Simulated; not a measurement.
**B started on a Si site in 4H-SiC, 96 atoms, charge +1**

The calculation used DFT, r2SCAN, PAW, plane waves.

The input as it was run:

```yaml
crystal:
  lattice:
    - [9.234204, 0.000000, 0.000000]
    - [0.000000, 10.662740, 0.000000]
    - [0.000000, 0.000000, 10.075947]
  atoms:
    - { symbol: Si, position: [0.999447, 0.999366, 0.500360] }
    - { symbol: Si, position: [0.332982, 0.000079, 0.500363] }
    - { symbol: Si, position: [0.165926, 0.249703, 0.500278] }
    - { symbol: Si, position: [0.999697, 0.499621, 0.500392] }
    - { symbol: Si, position: [0.665633, 0.000240, 0.500287] }
    - { symbol: Si, position: [0.498618, 0.252594, 0.496676] }
    - { symbol: Si, position: [0.335500, 0.497791, 0.496674] }
    - { symbol: Si, position: [0.166873, 0.748994, 0.500412] }
    - { symbol: Si, position: [0.832409, 0.249949, 0.500370] }
    - { symbol: Si, position: [0.663645, 0.498450, 0.496922] }
    - { symbol: Si, position: [0.499893, 0.749411, 0.500471] }
    - { symbol: Si, position: [0.832753, 0.749362, 0.500528] }
    - { symbol: Si, position: [0.000470, 0.166617, 0.250430] }
    - { symbol: Si, position: [0.336320, 0.170528, 0.250342] }
    - { symbol: Si, position: [0.171530, 0.416317, 0.250348] }
    - { symbol: Si, position: [0.001326, 0.666357, 0.250508] }
    - { symbol: Si, position: [0.664891, 0.170881, 0.250377] }
    - { symbol: Si, position: [0.337687, 0.662626, 0.250453] }
    - { symbol: Si, position: [0.168806, 0.916507, 0.250540] }
    - { symbol: Si, position: [0.830854, 0.417035, 0.250562] }
    - { symbol: Si, position: [0.665836, 0.663015, 0.250616] }
    - { symbol: Si, position: [0.500764, 0.917026, 0.250378] }
    - { symbol: Si, position: [0.832945, 0.916675, 0.250571] }
    - { symbol: Si, position: [0.166168, 0.083034, 0.750282] }
    - { symbol: Si, position: [0.999425, 0.333054, 0.750277] }
    - { symbol: Si, position: [0.499433, 0.084574, 0.750169] }
    - { symbol: Si, position: [0.333004, 0.333147, 0.749785] }
    - { symbol: Si, position: [0.167466, 0.582168, 0.750269] }
    - { symbol: Si, position: [0.999846, 0.832467, 0.750505] }
    - { symbol: Si, position: [0.832936, 0.083110, 0.750236] }
    - { symbol: Si, position: [0.665635, 0.333395, 0.749811] }
    - { symbol: Si, position: [0.499764, 0.582555, 0.749915] }
    - { symbol: Si, position: [0.333340, 0.833213, 0.750443] }
    - { symbol: Si, position: [0.831847, 0.582369, 0.750489] }
    - { symbol: Si, position: [0.666274, 0.833325, 0.750445] }
    - { symbol: Si, position: [0.000770, 0.999575, 0.000174] }
    - { symbol: Si, position: [0.334419, 0.000783, 0.000333] }
    - { symbol: Si, position: [0.167403, 0.250152, 0.999992] }
    - { symbol: Si, position: [0.000890, 0.499915, 0.000604] }
    - { symbol: Si, position: [0.667037, 0.000925, 0.000293] }
    - { symbol: Si, position: [0.500717, 0.252728, 0.004028] }
    - { symbol: Si, position: [0.336707, 0.498549, 0.003943] }
    - { symbol: Si, position: [0.168464, 0.749260, 0.000443] }
    - { symbol: Si, position: [0.833649, 0.250273, 0.999830] }
    - { symbol: Si, position: [0.665247, 0.498636, 0.004269] }
    - { symbol: Si, position: [0.501079, 0.749686, 0.000108] }
    - { symbol: Si, position: [0.833813, 0.749428, 0.000490] }
    - { symbol: B, position: [0.505236, 0.416653, 0.252726], spin: 0.4 }
    - { symbol: C, position: [0.999851, 0.999033, 0.187379] }
    - { symbol: C, position: [0.334128, 0.001708, 0.187450] }
    - { symbol: C, position: [0.165917, 0.249718, 0.186942] }
    - { symbol: C, position: [0.999880, 0.499715, 0.187583] }
    - { symbol: C, position: [0.665543, 0.001997, 0.187426] }
    - { symbol: C, position: [0.498787, 0.262237, 0.191266], spin: 0.4 }
    - { symbol: C, position: [0.343633, 0.493825, 0.190974], spin: 0.4 }
    - { symbol: C, position: [0.168520, 0.748474, 0.187577] }
    - { symbol: C, position: [0.832780, 0.250214, 0.186833] }
    - { symbol: C, position: [0.654259, 0.493637, 0.191893], spin: 0.4 }
    - { symbol: C, position: [0.500457, 0.749862, 0.187062] }
    - { symbol: C, position: [0.832203, 0.748639, 0.187638] }
    - { symbol: C, position: [0.999881, 0.999527, 0.687468] }
    - { symbol: C, position: [0.333435, 0.000275, 0.687541] }
    - { symbol: C, position: [0.166295, 0.249831, 0.687335] }
    - { symbol: C, position: [0.000036, 0.500021, 0.687735] }
    - { symbol: C, position: [0.666256, 0.000428, 0.687464] }
    - { symbol: C, position: [0.499720, 0.251147, 0.685007] }
    - { symbol: C, position: [0.334414, 0.499345, 0.685072] }
    - { symbol: C, position: [0.167168, 0.749528, 0.687645] }
    - { symbol: C, position: [0.833067, 0.249936, 0.687407] }
    - { symbol: C, position: [0.665952, 0.499524, 0.685393] }
    - { symbol: C, position: [0.500159, 0.749975, 0.687548] }
    - { symbol: C, position: [0.833250, 0.749658, 0.687779] }
    - { symbol: C, position: [0.999721, 0.166236, 0.437829] }
    - { symbol: C, position: [0.332923, 0.166661, 0.437764] }
    - { symbol: C, position: [0.166865, 0.416151, 0.437814] }
    - { symbol: C, position: [0.000416, 0.666523, 0.438091] }
    - { symbol: C, position: [0.666499, 0.167158, 0.437516] }
    - { symbol: C, position: [0.501348, 0.416745, 0.423642], spin: 0.4 }
    - { symbol: C, position: [0.334371, 0.666148, 0.437697] }
    - { symbol: C, position: [0.167064, 0.916198, 0.438051] }
    - { symbol: C, position: [0.833955, 0.416391, 0.437770] }
    - { symbol: C, position: [0.667004, 0.666657, 0.437891] }
    - { symbol: C, position: [0.499950, 0.916544, 0.437887] }
    - { symbol: C, position: [0.832986, 0.916601, 0.438068] }
    - { symbol: C, position: [0.166787, 0.083119, 0.937950] }
    - { symbol: C, position: [0.000120, 0.333237, 0.937860] }
    - { symbol: C, position: [0.500183, 0.085179, 0.938730] }
    - { symbol: C, position: [0.333400, 0.333239, 0.937312] }
    - { symbol: C, position: [0.168360, 0.582266, 0.938823] }
    - { symbol: C, position: [0.000602, 0.832472, 0.938337] }
    - { symbol: C, position: [0.833797, 0.083159, 0.937953] }
    - { symbol: C, position: [0.666617, 0.333266, 0.937426] }
    - { symbol: C, position: [0.500274, 0.583110, 0.937589] }
    - { symbol: C, position: [0.334065, 0.833663, 0.938137] }
    - { symbol: C, position: [0.832090, 0.582317, 0.939213] }
    - { symbol: C, position: [0.667058, 0.833732, 0.938171] }
  symmetry: { detect: false }
kpoints:
  mp_grid: { grid: [1, 1, 1], shift: [0.25, 0.25, 0.25] }
hamiltonian:
  xc: r2scan
total_charge: 1
magnetization:
  spin_polarized: true
scf:
  occupations: { method: fermi_dirac, width: 0.01 }
output:
  forces: true
  eigenvalues: true
  populations: true
  charged_corrections: { epsilon: 9.7 }
  eigenstates: { kpoints: [[0.25, 0.25, 0.25]], e_range: [-6.0, 6.0], localisation: true }
```

Launch command:

```sh
dft run in.yaml --threads 4 --pin off --max-ram 61750MiB --runs-dir r --events-out ev --progress --plain --backend cuda --devices 0, --max-vram 37GiB
```

The program printed, less machine lines and repeats, with […] for rows cut from tables:

```
Pseudopotentials: kind: paw
Functional definition: r2SCAN
  parameter k0 = 0.174
  parameter k1 = 0.065
  parameter a1 = 4.9479
  exchange = r2scan_x(k0 = k0, k1 = k1, a1 = a1)
  correlation = r2scan_c
Crystal: 96 atoms, lattice volume = 992.097 Å³
Basis set: ecut = 500 eV, 25207 PW (Γ), exchange–correlation on 288×320×300 points (64 copies of the dense FFT grid, shifted against one another)
Bands: 288, of which v1, the nominal top of the filled ones, is band 191 counted from 1 (190 counted from 0)
Symmetry: 1 space group operations
k-points: 1
Non-local potential: Si, projectors of the file, l = 0: 2, l = 1: 2, l = 2: 2
Non-local potential: B, projectors of the file, l = 0: 2, l = 1: 2, l = 2: 1
Non-local potential: C, projectors of the file, l = 0: 2, l = 1: 2, l = 2: 1
PAW form: soft (Blöchl's): semilocal exchange-correlation on the pseudo side does not see the compensation charge
PAW frozen core: Si, regenerated for the run's functional (the file was generated under x = pbe(κ = 0.804, μ = 0.2195149727645171), c = pbe(β = 0.06672455060314922))
PAW frozen core: B, regenerated for the run's functional (the file was generated under x = pbe(κ = 0.804, μ = 0.2195149727645171), c = pbe(β = 0.06672455060314922))
PAW frozen core: C, regenerated for the run's functional (the file was generated under x = pbe(κ = 0.804, μ = 0.2195149727645171), c = pbe(β = 0.06672455060314922))
PAW one-centre angular grid: Si, 302 points (default); XC on 160 Gauss nodes
PAW one-centre angular grid: B, 302 points (default); XC on 160 Gauss nodes
PAW one-centre angular grid: C, 302 points (default); XC on 239 of its mesh's 2573 points in the sphere
Initial density: superposition of atomic densities (chi_scale 0.1, normalization cell)
Starting moments: Σ|m| = 2 μB on 5 of 96 sites
Initial wavefunctions: pseudopotential atomic-orbital guess
Functional: x = r2scan, c = r2scan; τ floored in thin density (d = 2e-4 eV/Å³)
SCF iter   1: F=—  HF=-42369.448330 eV  |F-HF|=—  |Δ(HF+E_count)|=         —  Δρ=7.28e-2 (↑7.12e-2 ↓7.28e-2)  dr2=2.53e2  dr2_τ=6.83e0  dr2_m=1.57e-1  M=0.002 μB ∫|m|=0.858 μB  β_m=0.30  ethr=3.10e-3  ⟨swp⟩=6.0  Hψ=2530  notcnv=0  defer=127
preconditioner: auto → Resta (q_TF=auto, 2.327 Å⁻¹)  ε∞=3.9  [insulator: Δε(μ)=0.142 eV  Ē_g=13.559 eV  σ=0.010 eV  W_gap=1.00  n_scr=218 (ndim 8)  ℏωp=23.0 eV  f_vac=0.000  D(μ)=0.17/eV (n_scr^D=0)  ε∞_Penn≈3.9]
spin=Collinear: Resta preconditioning applied to the charge; magnetization (m = ρ↑ − ρ↓) channel mixes plain (no charge-response kernel on spin).
SCF iter   2: F=—  HF=-42322.185893 eV  |F-HF|=—  |Δ(HF+E_count)|=    4.73e1  Δρ=4.25e-2 (↑4.13e-2 ↓4.25e-2)  dr2=8.37e1  dr2_τ=5.70e-1  dr2_m=9.22e-2  M=0.000 μB ∫|m|=0.668 μB  β_m=0.30  ethr=3.10e-3  ⟨swp⟩=3.0  Hψ=1071  notcnv=0  defer=180  κ⁻¹=1.0e0(r=1)
SCF iter   3: F=—  HF=-42305.898884 eV  |F-HF|=—  |Δ(HF+E_count)|=    1.63e1  Δρ=1.47e-2 (↑1.47e-2 ↓1.47e-2)  dr2=4.95e0  dr2_τ=4.21e-1  dr2_m=5.61e-2  M=0.000 μB ∫|m|=0.525 μB  β_m=0.30  ethr=3.10e-3  ⟨swp⟩=3.0  Hψ=806  notcnv=0  defer=180  κ⁻¹=4.1e-3(r=2)
SCF iter   4: F=—  HF=-42308.000818 eV  |F-HF|=—  |Δ(HF+E_count)|=    2.10e0  Δρ=5.54e-3 (↑5.54e-3 ↓5.22e-3)  dr2=6.49e-1  dr2_τ=6.19e-3  dr2_m=3.22e-2  M=0.000 μB ∫|m|=0.435 μB  β_m=0.30  ethr=1.29e-3  ⟨swp⟩=3.0  Hψ=945  notcnv=0  defer=180  κ⁻¹=6.4e-4(r=3)
SCF iter   5: F=—  HF=-42308.106418 eV  |F-HF|=—  |Δ(HF+E_count)|=   1.06e-1  Δρ=1.93e-3 (↑1.88e-3 ↓1.93e-3)  dr2=2.95e-2  dr2_τ=1.61e-3  dr2_m=1.86e-2  M=0.000 μB ∫|m|=0.368 μB  β_m=0.30  ethr=1.70e-4  ⟨swp⟩=2.0  Hψ=792  notcnv=0  defer=180  κ⁻¹=3.8e-5(r=4)
SCF iter   6: F=—  HF=-42308.103632 eV  |F-HF|=—  |Δ(HF+E_count)|=   2.79e-3  Δρ=1.22e-3 (↑1.18e-3 ↓1.22e-3)  dr2=8.63e-3  dr2_τ=1.03e-4  dr2_m=1.12e-2  M=0.000 μB ∫|m|=0.310 μB  β_m=0.30  ethr=7.73e-6  ⟨swp⟩=2.0  Hψ=792  notcnv=0  defer=180  κ⁻¹=4.3e-6(r=5)
[…]
Mixer restart at iter 7: flushing history
spin-set hold released at iteration 7 (site moments contracting): the magnetisation degrees of freedom join the quasi-Newton model from the next iteration; the mixer history was flushed
[…]
SCF iter  14: F=—  HF=-42308.126803 eV  |F-HF|=—  |Δ(HF+E_count)|=   1.34e-6  Δρ=5.90e-6 (↑5.90e-6 ↓5.83e-6)  dr2=2.39e-8  dr2_τ=2.34e-9  dr2_m=3.07e-7  M=0.000 μB ∫|m|=0.004 μB  β_m=0.30  ethr=2.62e-11  ⟨swp⟩=16.5  Hψ=3959  notcnv=0  κ⁻¹=1.2e-5(r=7)
SCF iter  15: F=—  HF=-42308.126803 eV  |F-HF|=—  |Δ(HF+E_count)|=   9.74e-7  Δρ=2.49e-6 (↑2.39e-6 ↓2.49e-6)  dr2=1.20e-8  dr2_τ=4.49e-10  dr2_m=5.25e-8  M=0.000 μB ∫|m|=0.002 μB  β_m=0.30  ethr=6.25e-12  ⟨swp⟩=5.0  Hψ=2134  notcnv=0  κ⁻¹=2.0e-6(r=8)
SCF iter  16: F=—  HF=-42308.126804 eV  |F-HF|=—  |Δ(HF+E_count)|=   1.66e-7  Δρ=9.15e-7 (↑7.74e-7 ↓9.15e-7)  dr2=2.38e-9  dr2_τ=5.86e-11  dr2_m=5.75e-9  M=-0.000 μB ∫|m|=0.000 μB  β_m=0.30  ethr=3.14e-12  ⟨swp⟩=4.0  Hψ=1615  notcnv=0  κ⁻¹=3.1e-7(r=8)
SCF iter  17: F=—  HF=-42308.126804 eV  |F-HF|=—  |Δ(HF+E_count)|=   1.02e-8  Δρ=4.92e-7 (↑4.26e-7 ↓4.92e-7)  dr2=7.85e-10  dr2_τ=1.58e-11  dr2_m=1.66e-9  M=-0.000 μB ∫|m|=0.000 μB  β_m=0.30  ethr=1.00e-12  ⟨swp⟩=3.0  Hψ=1231  notcnv=0  κ⁻¹=4.9e-6(r=8)
SCF iter  18: F=-42308.126804 eV  HF=-42308.126804 eV  |F-HF|=2.84e-10  |Δ(HF+E_count)|=   3.46e-9  Δρ=1.55e-7 (↑1.45e-7 ↓1.55e-7)  dr2=1.24e-10  dr2_τ=2.51e-12  dr2_m=1.69e-10  M=-0.000 μB ∫|m|=0.000 μB  ethr=1.00e-12  ⟨swp⟩=2.0  Hψ=966  notcnv=0
SCF 1 converged in 18 iterations: F = -42308.126804 eV  dr2 = 1.24e-10
  greatest PAW one-centre occupation: 0.661 electrons in one spin orbital (limit 2), on the C atom at site 50 (counted from 0), in its partial waves of l = 0
WARN: the starting moments were not kept: the SCF closed with an absolute magnetisation of 6.8e-5 μB, where they sum to 2 μB in size (5 sites). That is at most 0.1 of that sum. Measured as dr2_m measures the in/out step, that magnetisation stands 4.9e-11 eV from none, at or under the dr2_threshold of 1.0e-7 eV: it is no larger than a step whose dr2_m would equal this threshold. The system may hold
this state was not tested for a lower state beside it, because the mixer in use, unlike msr1, does not test its closes by its own steps (another_mixer; see scf.mixing.algorithm and scf.lower_state_search)
NSCF: frozen V_eff on 1 k-points
SCF converged after 18 iterations
Magnetization: -0.0000 μB (191.0000 up, 191.0000 down)
Absolute magnetization: 0.0001 μB (∫|ρ↑−ρ↓|, with the PAW one-centre terms)
Spin contamination: 0.0000 ħ² per cell (⟨S²⟩ above its minimum at these occupations)
Per-site moments (μB) at R_I (Å): [(-3.2660517859550644e-8, 0.7756248743844821), (-1.0042141666232678e-8, 0.77628357763063), (-2.7656629277951885e-8, 0.7765012341842787), (-8.34786133811442e-9, 0.7748120407785809), (1.3109233015760734e-8, 0.7752905085905092), (3.934939040716331e-7, 0.7753478593810277), (4.0249504334457457e-7, 0.775501769230073), (-1.2724840722633408e-9, 0.7750466100727881), (7.752
Free energy (F): -42308.126804 eV
Harris-Foulkes:  -42308.126804 eV  (|F-HF|=2.84e-10)
Internal energy: -42308.126803 eV  (E = F + TS)
E sigma→0 (E₀):  -42308.126804 eV
Entropy (-TS):   -0.000000 eV (-0.000 meV/atom)
Fermi energy:    9.165935 eV
--- Per-component energies (eV) ---
  E_band       = 1180.626598
  E_kinetic    = 6486.061041
  E_local      = -4989.548786  (includes V_loc(G=0)·N_el)
  E_nonlocal   = 2399.435365
  E_hartree    = 1554.514924
  E_xc         = -4823.228381
  E_vxc        = -5655.931310  (∫ρ·V_xc dr)
  E_paw        = -29330.779154  (= ΣΔE_a)
  E_vpaw       = -434.658259  (= ΣTr[D̂ρ^β])
  E_aug_tail   = 0.000383  (compensation charges beyond the density's cutoff)
  E_vtau       = 266.238048  (kinetic-family band-sum trace: ∫τ·v_τ [+ j·A + Jᵃ·Aᵃ] dr)
  E_ewald      = -13599.782264
  E_core_change = -4.799932  (= ΣΔE_core)
  E_smearing   = -0.000000  (= −TS)
  E_closure    = 0.000000  (closes the sum)
  E_deformation_potential = 17.976309  (in the stress; not in F)
  Σ components = -42308.126804   (vs F -42308.126804, Δ=0.00e0)
--- Forces (eV/Å), atoms counted from 1 ---
  atom   1  Si    -0.01271500     0.00432665     0.00753741
  atom   2  Si    -0.00016179    -0.00115403     0.00164037
  atom   3  Si    -0.00173671    -0.00558855     0.00285412
  atom   4  Si     0.00279934     0.00103633     0.00896524
  atom   5  Si    -0.00620955    -0.00646761     0.01051813
  atom   6  Si    -0.00914186    -0.05061128     0.00075201
  atom   7  Si    -0.03803519     0.01308712    -0.00640331
  atom   8  Si    -0.01044781    -0.00540145     0.01047586
  atom   9  Si    -0.00797412    -0.00506015     0.00791693
  atom  10  Si     0.02847177     0.01775827    -0.00021528
  atom  11  Si    -0.00092888    -0.00519071     0.00291456
  atom  12  Si    -0.00571652    -0.00666346     0.00209623
  atom  13  Si     0.01722190     0.00355598     0.00695165
  atom  14  Si    -0.03532562     0.02908051     0.03239863
  atom  15  Si     0.00492049    -0.03776131     0.03796424
  atom  16  Si    -0.00662512     0.00188975     0.01057141
  atom  17  Si     0.04326990     0.02786472     0.03728397
  atom  18  Si     0.04235101     0.03311745     0.03713858
  atom  19  Si     0.00760882     0.01675203     0.01552849
  atom  20  Si     0.01890275    -0.04693916     0.04365867
  atom  21  Si    -0.03038526     0.01651307     0.03785837
  atom  22  Si     0.00655257     0.00822013     0.00645147
  atom  23  Si     0.01517158     0.00343461     0.01410992
  atom  24  Si    -0.00469463    -0.00087350    -0.00006634
  atom  25  Si    -0.00646252     0.00000343     0.00402457
  atom  26  Si    -0.00531754    -0.00481456    -0.01180839
  atom  27  Si     0.00019748    -0.00100265     0.00240375
  atom  28  Si    -0.00953060     0.00343792    -0.01482246
  atom  29  Si    -0.00713566    -0.00043375    -0.00024336
  atom  30  Si    -0.00606792    -0.00157495     0.00391718
  atom  31  Si    -0.00651188    -0.00132381     0.00590108
  atom  32  Si     0.00252082    -0.00612629     0.00320228
  atom  33  Si     0.00054629     0.00033427    -0.00179710
  atom  34  Si    -0.00271113    -0.00418522    -0.00840448
  atom  35  Si    -0.00522363    -0.00397768    -0.00323759
  atom  36  Si     0.00630090     0.00486226    -0.00229060
  atom  37  Si     0.00206277     0.00506211     0.00163961
  atom  38  Si     0.00068043    -0.00345374     0.00793455
  atom  39  Si    -0.01335195    -0.01414929    -0.00613407
  atom  40  Si     0.00366344     0.00617740     0.00117637
  atom  41  Si    -0.00303922     0.04606341    -0.03534815
  atom  42  Si     0.02893254    -0.00586258    -0.01851943
  atom  43  Si     0.00555369     0.01134769    -0.00025211
  atom  44  Si     0.00853786     0.00314748     0.00594960
  atom  45  Si    -0.03846814    -0.02035400    -0.02299136
  atom  46  Si     0.00176867     0.01053918     0.00398319
  atom  47  Si    -0.00263608    -0.00022717     0.00728590
  atom  48  B      0.06546405    -0.00392672     0.06662870
  atom  49  C     -0.01089563    -0.00604099    -0.01166033
  atom  50  C      0.00077191    -0.02950993    -0.01907586
  atom  51  C      0.00737308    -0.00194581    -0.01032767
  atom  52  C     -0.00124784     0.02177532    -0.02346187
  atom  53  C     -0.01253787    -0.02841853    -0.02034852
  atom  54  C     -0.01101662    -0.25460230    -0.10366166
  atom  55  C     -0.25897214     0.13571463    -0.12432776
  atom  56  C     -0.02316446    -0.00916881    -0.02522538
  atom  57  C     -0.01468977    -0.00273189    -0.01248137
  atom  58  C      0.18180649     0.12123689    -0.10587902
  atom  59  C     -0.00970156    -0.01779676    -0.01099155
  atom  60  C      0.01178130     0.00080288    -0.02248235
  atom  61  C      0.00938804    -0.00021054    -0.00551333
  atom  62  C      0.00142510     0.00164375    -0.00289923
  atom  63  C      0.00672313     0.00175537    -0.00952735
  atom  64  C      0.00600444    -0.00605635    -0.00653491
  atom  65  C      0.00966091     0.00056049    -0.00668420
  atom  66  C      0.00700880     0.00596238     0.01463712
  atom  67  C      0.00870906    -0.00546297     0.01410767
  atom  68  C      0.00780673     0.00271131    -0.00744541
  atom  69  C      0.00895001     0.00206778    -0.01292219
  atom  70  C     -0.00298986     0.00004454     0.00976174
  atom  71  C      0.00385083     0.00460266    -0.01008350
  atom  72  C      0.00315803     0.00540752    -0.00688777
  atom  73  C      0.01300885     0.00094073     0.00249033
  atom  74  C      0.01137053     0.01947439    -0.00252538
  atom  75  C      0.01203401     0.00290139    -0.00801062
  atom  76  C      0.00392025     0.00383340    -0.00072515
  atom  77  C      0.01065581     0.01009772    -0.01185680
  atom  78  C      0.00202508     0.00748503     0.21022063
  atom  79  C      0.00900673     0.00328226    -0.01093792
  atom  80  C      0.01090376     0.00420589    -0.00085826
  atom  81  C     -0.00416360     0.00082732    -0.01403044
  atom  82  C     -0.00261682     0.00054173    -0.00586228
  atom  83  C      0.00769986     0.01224666     0.00322372
  atom  84  C      0.00759101     0.00557970    -0.00247861
  atom  85  C     -0.00602241    -0.00136869    -0.00033621
  atom  86  C     -0.00902464     0.00241367    -0.00341352
  atom  87  C     -0.00624895    -0.02593153     0.00885695
  atom  88  C      0.00135684    -0.01258254     0.01095410
  atom  89  C     -0.01045374     0.01087228     0.01061248
  atom  90  C     -0.00650003    -0.00061179    -0.00057420
  atom  91  C     -0.00727756    -0.00390383    -0.00280235
  atom  92  C     -0.00466939    -0.00142597     0.00921036
  atom  93  C      0.00068535    -0.00320996     0.00983571
  atom  94  C     -0.01018474    -0.01045069     0.00067239
  atom  95  C      0.01893440     0.01387228     0.00278211
  atom  96  C     -0.00816491    -0.00578604    -0.00140515
  max |Σ_I F_I| component: 2.26e-4 eV/Å
--- Charged-cell corrections in eV (Makov–Payne, q = +1.000 e, ε = 9.700) ---
  F (periodic)     = -42308.126804  (uncorrected; the corrections below are reported, never added to it)
  E_corr1          = +0.210028  (monopole, q²α_M/2εL)
  F Makov-Payne    = -42307.916776  (F + E_corr1; no measured alignment; for a localised charge, not one spread in a band: unchecked)
--- Band table (eV) ---
  k-point 0 ↑: bands = ["-6.6504", "-6.0984", "-6.0258", "-5.9124", "-5.4840", "-5.3801", "-5.3009", "-5.0377", "-4.8494", "-4.7828", "-4.5408", "-4.4563", "-4.3702", "-4.3315", "-4.1642", "-4.0916", "-3.9799", "-3.8189", "-3.6932", "-3.6774", "-3.5756", "-3.4518", "-3.3861", "-3.3491", "-3.2166", "-3.0939", "-2.9959", "-2.9834", "-2.9609", "-2.9133", "-2.8566", "-2.8224", "-2.7002", "-2.6609", "- …
  k-point 0 ↓: bands = ["-6.6504", "-6.0984", "-6.0258", "-5.9124", "-5.4840", "-5.3802", "-5.3009", "-5.0377", "-4.8494", "-4.7828", "-4.5408", "-4.4563", "-4.3702", "-4.3315", "-4.1642", "-4.0916", "-3.9799", "-3.8189", "-3.6932", "-3.6774", "-3.5756", "-3.4518", "-3.3861", "-3.3491", "-3.2166", "-3.0939", "-2.9959", "-2.9834", "-2.9609", "-2.9133", "-2.8566", "-2.8224", "-2.7002", "-2.6609", "- …
--- Löwdin populations: 96 sites ---
  site symbol       q [e]    m [muB]
     0     Si      2.8753    -0.0000
     1     Si      2.8739    -0.0000
[…]
    94      C      5.0097    -0.0000
    95      C      5.0164    -0.0000
  spilling = 0.010113 (of n_electrons = 382.000000)
```

Absolute energies hang on the potentials; compare differences alone.

The atoms are those of an earlier PBEsol relaxation. One k point and one spin start were run, so the state needn't be the lowest, and an added charge can sit in a band of the host.

Time: 15 s of wall time on one NVIDIA H100 with 4 processor threads, on a host shared with other runs; peak host memory 2.6 GiB.
